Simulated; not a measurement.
# LiAl2In6Pb, settings compared

input.yaml:

```yaml
crystal:
  lattice:
    - [6.507909, 0.0, 0.0]
    - [-3.253955, 5.636019, 0.0]
    - [0.0, 0.0, 9.132317]
  atoms:
    - { symbol: Li, position: [0.0, 0.0, 0.0] }
    - { symbol: Al, position: [0.3333, 0.6667, 0.0] }
    - { symbol: Al, position: [0.6667, 0.3333, 0.0] }
    - { symbol: In, position: [0.0, 0.63615, 0.1334] }
    - { symbol: In, position: [0.36385, 0.36385, 0.1334] }
    - { symbol: In, position: [0.63615, 0.0, 0.1334] }
    - { symbol: In, position: [0.36385, 0.0, 0.8666] }
    - { symbol: In, position: [0.63615, 0.63615, 0.8666] }
    - { symbol: In, position: [0.0, 0.36385, 0.8666] }
    - { symbol: Pb, position: [0.0, 0.0, 0.5] }
  symmetry: { tolerance: 0.0003 }
kpoints:
  mp_grid: { grid: [3, 3, 2], shift: [0, 0, 0] }
magnetization:
  spin_polarized: false
scf:
  occupations: { method: fermi_dirac, width: 0.0201 }
hamiltonian:
  pseudopotentials: { kind: paw }
  xc: pbesol
basis:
  ecutwfc: 420
output:
  forces: true
  stress: true
  eigenvalues: true
```

Run with:

```bash
dft run input.yaml --threads 1 --pin off --max-ram 2560MiB --backend cpu --events-out ev --progress --plain --runs-dir out
```

Origin of the cell: a known structure type with other elements, at an estimated volume, so it need not be a known compound.

Output of this run (shortened):

```
SCF iter   1: F=—  HF=-46148.064079 eV  Δρ=4.06e-3  dr2=1.76e-1
SCF iter   2: F=—  HF=-46148.045602 eV  Δρ=3.67e-3  dr2=2.57e-1  defer=15
SCF iter   3: F=—  HF=-46148.030958 eV  Δρ=1.55e-3  dr2=4.01e-2  defer=15
SCF iter   4: F=—  HF=-46148.028956 eV  Δρ=9.48e-4  dr2=4.98e-3  defer=9
SCF iter   5: F=—  HF=-46148.027960 eV  Δρ=2.21e-4  dr2=3.59e-4  defer=9
[… 2 lines left out …]
SCF iter   8: F=—  HF=-46148.028051 eV  Δρ=2.92e-5  dr2=1.66e-5  defer=15
SCF iter   9: F=—  HF=-46148.028050 eV  Δρ=1.39e-5  dr2=1.95e-6  defer=15
SCF iter  10: F=—  HF=-46148.028050 eV  Δρ=6.50e-6  dr2=3.76e-7  defer=15
SCF iter  11: F=—  HF=-46148.028050 eV  Δρ=2.71e-6  dr2=1.13e-7
SCF iter  12: F=-46148.028050 eV  HF=-46148.028050 eV  Δρ=1.29e-6  dr2=3.54e-8
SCF 1 converged in 12 iterations: F = -46148.028050 eV  dr2 = 3.54e-8
SCF converged after 12 iterations
Free energy (F): -46148.028050 eV
Harris-Foulkes:  -46148.028050 eV  (|F-HF|=2.71e-8)
Internal energy: -46148.002242 eV  (E = F + TS)
E sigma→0 (E₀):  -46148.015146 eV
Entropy (-TS):   -0.025808 eV (-2.581 meV/atom)
Fermi energy:    5.258913 eV
--- Per-component energies (eV) ---
  E_band       = -745.408915
  E_kinetic    = 1827.246365
  E_local      = -13590.094120  (includes V_loc(G=0)·N_el)
  E_nonlocal   = 2547.145366
  E_hartree    = 5713.763046
  E_xc         = -1598.713461
  E_vxc        = -814.576174  (∫ρ·V_xc dr)
  E_paw        = -35671.909411  (= ΣΔE_a)
  E_vpaw       = -2142.644155  (= ΣTr[D̂ρ^β])
  E_aug_tail   = 0.000206  (compensation charges beyond the density's cutoff)
  E_ewald      = -5376.956043
  E_core_change = 1.515810  (= ΣΔE_core)
  E_smearing   = -0.025808  (= −TS)
  Σ components = -46148.028050   (vs F -46148.028050, Δ=0.00e0)
--- Forces (eV/Å), atoms counted from 1 ---
  atom   1  Li     0.000000     0.000000     0.000000
  atom   2  Al    -0.000000    -0.000000    -0.000000
[… 3 lines left out …]
  atom   6  In     2.071203     0.000000     3.489484
  atom   7  In    -2.071203    -0.000000    -3.489484
  atom   8  In     1.035601     1.793714    -3.489484
  atom   9  In     1.035602    -1.793714    -3.489484
  atom  10  Pb     0.000000     0.000000     0.000000
  max |Σ_I F_I| component: 1.33e-15 eV/Å
--- Stress (GPa, compression-positive) ---
       12.576286       0.000000      -0.000000
        0.000000      12.576286      -0.000000
       -0.000000      -0.000000       7.096430
  P = ⅓ Tr σ = 10.7497 GPa (107.497 kbar)
```

The same input was run again with these changes:

1. `hamiltonian.pseudopotentials` { kind: paw } → { kind: paw, source: jth }; `hamiltonian.xc` pbesol → lda; `scf.mixing.algorithm` default → msr1; `scf.mixing.beta` default → 0.2
2. `kpoints.mp_grid.grid` [3, 3, 2] → [2, 2, 1]; `crystal.symmetry` { tolerance: 0.0003 } → { detect: false }; `hamiltonian.xc` pbesol → r2scan
3. `scf.lower_state_search` default → standard; `scf.initial_density.chi_scale` default → 0.1
4. `scf.mixing.algorithm` default → anderson; `scf.mixing.beta` default → 0.2; `scf.occupations.width` 0.0201 → 0.15

| run | end | SCF iterations | P (GPa) | max force component (eV/Å) | moment (μB) | ΔE(σ→0) (meV/atom) |
| --- | --- | --- | --- | --- | --- | --- |
| base | converged | 12 | 10.75 | 3.489 | – | 0 |
| 1 | input refused | 0 | – | – | – | – |
| 2 | converged | 11 | 12.09 | 2.985 | – | – |
| 3 | converged | 15 | 10.75 | 3.490 | – | 0.00 |
| 4 | converged | 12 | 10.97 | 3.521 | – | -5.64 |

Energies are compared only where functional, datasets, charge and starting cell are the same.

Not properties of the system: run 2 (too coarse or loose: `kpoints.mp_grid.grid` = [2, 2, 1]).

Caveats of the base run: no moments, though an odd count or open d shells may carry them; no spin-orbit coupling, though heavy elements are present; the k mesh is coarse if the cell is a metal.

Run 2: the cutoff lies below the datasets' advice.

The base run took 7.5 s on 1 thread of Intel(R) Xeon(R) 6975P-C (Granite Rapids) (shared host), peak memory 0.62 GiB, from the program's own first density.
